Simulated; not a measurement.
LaN:
```xyz
2
Lattice="0.0000 2.6527 2.6527 2.6527 0.0000 2.6527 2.6527 2.6527 0.0000" Properties=species:S:1:pos:R:3 pbc="T T T"
La     0.0000     0.0000     0.0000
N      2.6527     2.6527     2.6527
```

Relaxed with r²SCAN. Special points in fractions of this cell's reciprocal vectors: Γ (0.000, 0.000, 0.000); X (0.500, 0.000, 0.500); U (0.625, 0.250, 0.625); K (0.375, 0.375, 0.750); L (0.500, 0.500, 0.500); W (0.500, 0.250, 0.750).

Problem. List the band energies nearest the valence-band maximum at these points for r²SCAN in a plane-wave PAW code.

Solution. In eV from the valence-band maximum; about four levels below and three above (degenerate sets whole), none deeper than 8.9 eV; points with the same levels are listed once.

```
k              below                above
-  -----------------  -------------------
Γ  -0.48 -0.48 -0.48       3.05 3.05 3.05
X   -0.19 -0.19 0.00       0.20 4.11 4.20
U  -1.48 -1.08 -0.30       1.91 3.93 4.02
L  -3.07 -2.15 -2.15       3.72 3.99 3.99
W  -1.92 -0.45 -0.45  2.90 2.90 4.24 4.24
```

Space group Fm-3m (rock salt). The workflow started from a Materials Project entry (that database holds measured and hypothetical structures alike); the Crystallography Open Database files this formula in space group No. 225, but the cells were not matched. Its standing as an ambient phase is unchecked. The cell was relaxed with r²SCAN under the symmetry of its start; its stability against distortions is not shown here. Spin–orbit coupling is left out wherever it is not named.

Potentials: the later of the program's two PAW sets.
